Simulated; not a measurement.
ZrN (rock salt, space group No. 225) at seven volumes, the unnamed program at the LDA level (PAW), scaled uniformly. One row is withheld.

| V (Å³/atom) | P (GPa) |
|---|---|
| 10.540 | 32.65 |
| 10.888 | 19.99 |
| 11.235 | 9.21 |
| 11.583 | 0.00 |
| 11.930 | -7.86 |
| 12.278 | -14.56 |
| 12.625 | ? |

Task: Fit the shown pressures and predict the withheld one.

Result: Third-order Birch–Murnaghan: P = (3/2)B₀(x^(7/2) − x^(5/2))[1 + (3/4)(B′ − 4)(x − 1)] with x = (V₀/V)^(2/3). Least squares on the six rows gives V₀ = 11.583 Å³/atom, B₀ = 283.0 GPa, B′ = 4.26. At V = 12.625, x = 0.9442 and P = -20.30 GPa. The run itself gave -20.28 GPa.

Space group Fm-3m (rock salt). The LDA relaxation kept the symmetry of its start. No spin polarisation was allowed.

Potentials: the earlier of the program's two PAW sets. The files were generated under PBE; for other functionals the program regenerates the frozen cores, and for LDA and PBEsol the local potential too.
